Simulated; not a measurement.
Si3N4 in space group Fd-3m (No. 227; Si on 16c, Si on 8b, N on 32e) at seven volumes, PBEsol (plane waves, PAW), atoms relaxed at each in a fixed cubic cell. One row is withheld.

```
V (Å³/atom)  P (GPa)  gap on the k-mesh (eV)
-----------  -------  ----------------------
7.544          35.27                    3.66
7.793          21.67                    3.53
8.042              ?                       ?
8.291           0.00                    3.29
8.539          -8.58                    3.17
8.788         -15.92                    3.07
9.037         -22.19                    2.96
```

Q: Fit the shown pressures and predict the withheld one.

A: P = (3/2)B₀(x^(7/2) − x^(5/2))[1 + (3/4)(B′ − 4)(x − 1)] with x = (V₀/V)^(2/3). Least squares on the six rows gives V₀ = 8.291 Å³/atom, B₀ = 308 GPa, B′ = 4.12. At V = 8.042, x = 1.0205 and P = 10.00 GPa. The run itself gave 10.00 GPa.

Q: Do the same for the gap.

A: A parabola in y = ln(V/V₀) gives E_g = 3.29 + (-3.9)y + (1)y² eV; at y = -0.0305 that is 3.41 eV. The run gave 3.41 eV.

The PBEsol relaxation kept the symmetry of its start; phonons on a q-mesh show no instability.

Potentials: the earlier of the program's two PAW sets. The files were generated under PBE; for other functionals the program regenerates the frozen cores, and for LDA and PBEsol the local potential too.
